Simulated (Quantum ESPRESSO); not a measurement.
pw.x input (Quantum ESPRESSO 7.5; PBE, PseudoDojo stringent norm-conserving files, scalar-relativistic):

```
&CONTROL
  calculation = 'scf'
  pseudo_dir = './pseudo'
  outdir = './out'
  tprnfor = .true.
  tstress = .true.
/
&SYSTEM
  ibrav = 0
  nat = 4
  ntyp = 3
  ecutwfc = 104.0
  ecutrho = 416.0
  occupations = 'smearing'
  smearing = 'fd'
  degauss = 0.002
  nbnd = 30
/
&ELECTRONS
  conv_thr = 4e-10
/
ATOMIC_SPECIES
Mg 24.3050 Mg.upf
S 32.0600 S.upf
Se 78.9710 Se.upf
CELL_PARAMETERS angstrom
  4.098363729000   0.000000000000   0.000000000000
  0.000000000000   4.098363729000   0.000000000000
  0.000000000000   0.000000000000   5.787043440000
ATOMIC_POSITIONS crystal
Mg   0.500000000000   0.000000000000   0.736956909900
Mg   0.000000000000   0.500000000000   0.263043090100
S   0.000000000000   0.000000000000   0.500000000000
Se   0.500000000000   0.500000000000   0.000000000000
K_POINTS automatic
6 6 6 0 0 0
```

End of the output:

```

[...]
     the Fermi energy is     4.7944 ev
!    total energy              =    -936.50750942 Ry
     estimated scf accuracy    <          1.5E-10 Ry
     smearing contrib. (-TS)   =      -0.00000000 Ry
     internal energy E=F+TS    =    -936.50750942 Ry
     The total energy is F=E-TS. E is the sum of the following terms:
     one-electron contribution =    -914.47080755 Ry
     hartree contribution      =     427.28232107 Ry
     xc contribution           =     -95.87841019 Ry
     ewald contribution        =    -353.44061275 Ry
     convergence has been achieved in   9 iterations
     Forces acting on atoms (cartesian axes, Ry/au):
     atom    1 type  1   force =     0.00000000    0.00000000   -0.00083641
     atom    2 type  1   force =     0.00000000    0.00000000    0.00083641
     atom    3 type  2   force =     0.00000000    0.00000000    0.00000000
     atom    4 type  3   force =     0.00000000    0.00000000    0.00000000
     Total force =     0.001183     Total SCF correction =     0.000020
     Computing stress (Cartesian axis) and pressure
          total   stress  (Ry/bohr**3)                   (kbar)     P=       15.36
   0.00010477  -0.00000000   0.00000000           15.41       -0.00        0.00
  -0.00000000   0.00010477   0.00000000           -0.00       15.41        0.00
   0.00000000   0.00000000   0.00010380            0.00        0.00       15.27
```
In a gapped system the printed Fermi energy is only some level inside the gap.

Spin-orbit coupling is not included.

Geometry relaxed with PBEsol.
